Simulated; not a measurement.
BN (wurtzite, P6_3mc) at seven volumes, the unnamed program at the PBE level (PAW), shape and atoms relaxed at each. One row is withheld.

```csv
V (Å³/atom),P (GPa),gap on the k-mesh (eV)
5.429,?,?
5.608,25.70,5.09
5.787,11.94,5.16
5.966,0.00,5.22
6.145,-10.37,5.28
6.324,-19.39,5.33
6.503,-27.21,5.38
```

Fit the shown pressures and predict the withheld one.

Third-order Birch–Murnaghan: P = (3/2)B₀(x^(7/2) − x^(5/2))[1 + (3/4)(B′ − 4)(x − 1)] with x = (V₀/V)^(2/3). Least squares on the six rows gives V₀ = 5.966 Å³/atom, B₀ = 370.5 GPa, B′ = 3.70. At V = 5.429, x = 1.0649 and P = 41.59 GPa. The run itself gave 41.57 GPa.

Do the same for the gap.

A parabola in y = ln(V/V₀) gives E_g = 5.22 + (2.0)y + (-2)y² eV; at y = -0.0943 that is 5.02 eV. The run gave 5.01 eV.

The PBE relaxation kept the symmetry of its start.

Potentials: the earlier of the program's two PAW sets.
